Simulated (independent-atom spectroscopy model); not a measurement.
MnCuO₂: microprobe k-ratios

Material: MnCuO₂, density 5.49 g/cm³ (from a cell in the Crystallography Open Database). Simulated microprobe data: single-scattering Monte Carlo (8000 tracks, Dirac elastic cross sections, Joy-Luo stopping), k-ratios against notional pure-element standards, absorption on the way out, no fluorescence or Coster-Kronig feeding. H to Be give no line. Absorption of lines under 1 keV comes from tables that are poor there, so their k-ratios are uncertain by tens of per cent; lines near an edge of the matrix are ill-defined too.

Input settings:

```yaml
task: "epma"
elements: ["Mn", "Cu", "O"]
counts: [1, 1, 2]
density: 5.49   # g/cm^3
beam_energy: 15.0   # keV
take_off_angle: 52.5   # deg
```

Beam 15 keV at normal incidence, take-off angle 52.5°.

```tsv
line	mass share (%)	k-ratio	k / mass fraction	escaping fraction	mean depth (nm)
Mn Kα	36.5	0.343	0.94	0.99	240
Cu Kα	42.2	0.387	0.92	0.98	200
O Kα	21.3	0.170	0.80	0.49	350
```

Run: 0.68 s of CPU time on 1 thread of Intel(R) Xeon(R) Processor @ 2.60GHz (shared host), peak memory 0.87 GiB. The time includes the standards where they had not yet been cached.
